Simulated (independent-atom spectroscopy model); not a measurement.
**X-ray reflectivity of ZrO₂ / Al₂O₃**

Simulated: specular X-ray reflectivity by Parratt recursion with Névot-Croce roughness and Henke factors; no beam divergence or background; θ is the grazing angle of incidence, not 2θ. Photon energy 6930.3 eV; layers from the top.

| layer | density (g/cm³) | thickness (nm) | roughness of its top (nm) |
| --- | --- | --- | --- |
| ZrO₂ | 5.28 | 7.94 | 0.4 |
| Al₂O₃ | 3.95 | substrate | 0.62 |

```tsv
θ (°)	log₁₀ R
0.1	-0.01
0.15	-0.02
0.2	-0.03
0.25	-0.04
0.3	-0.07
0.35	-0.38
0.4	-0.72
0.45	-1.00
0.5	-1.26
0.55	-1.54
0.6	-1.82
0.65	-2.10
0.7	-2.35
0.75	-2.54
0.8	-2.65
0.85	-2.71
0.9	-2.74
0.95	-2.78
1	-2.85
1.05	-2.94
1.1	-3.05
1.15	-3.18
1.2	-3.33
1.25	-3.49
1.3	-3.63
1.35	-3.74
1.4	-3.80
1.45	-3.83
1.5	-3.85
1.55	-3.87
1.6	-3.90
1.65	-3.96
1.7	-4.03
1.75	-4.13
1.8	-4.23
1.85	-4.35
1.9	-4.46
1.95	-4.55
2	-4.62
2.05	-4.67
2.1	-4.69
2.15	-4.72
2.2	-4.75
2.25	-4.79
2.3	-4.85
2.35	-4.92
2.4	-5.00
2.45	-5.09
2.5	-5.18
2.55	-5.26
```

The reflectivity stays below one half from 0.35° on. Away from its ends the grid shows no minima deeper than 0.02 in log₁₀ R, and log₁₀ R is -5.3 at 2.55°.
